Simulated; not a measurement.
BaTiO3 in space group P4mm (No. 99; Ba on 1b, Ti on 1a, O on 2c, O on 1a) at seven volumes, plane-wave PAW PBEsol, shape and atoms relaxed at each from the tetragonal polar cell. Under compression the distortion vanishes: the cell is cubic (Pm-3m) at 11.521 Å³/atom and all but cubic at 11.901. At 13.800 it is strongly tetragonal (a = 3.96 Å, c = 4.40 Å). One row is withheld.

```tsv
V (Å³/atom)	P (GPa)
11.521	17.97
11.901	?
12.281	4.40
12.661	0.00
13.040	-3.27
13.420	-5.36
13.800	-6.45
```

Fit the shown pressures and predict the withheld one.

P = (3/2)B₀(x^(7/2) − x^(5/2))[1 + (3/4)(B′ − 4)(x − 1)] with x = (V₀/V)^(2/3). Least squares on the six rows gives V₀ = 12.656 Å³/atom, B₀ = 122 GPa, B′ = 10.18. At V = 11.901, x = 1.0419 and P = 10.13 GPa. The run itself gave 10.17 GPa. As the fit spans both the cubic and the strongly tetragonal cells, its B₀ and B′ are effective parameters of the whole curve, not those of one phase of fixed shape.

Symmetry was held in the PBEsol relaxation. No spin polarisation was allowed. Spin–orbit coupling is left out wherever it is not named.

Potentials: the earlier of the program's two PAW sets. The files were generated under PBE; for other functionals the program regenerates the frozen cores, and for LDA and PBEsol the local potential too.
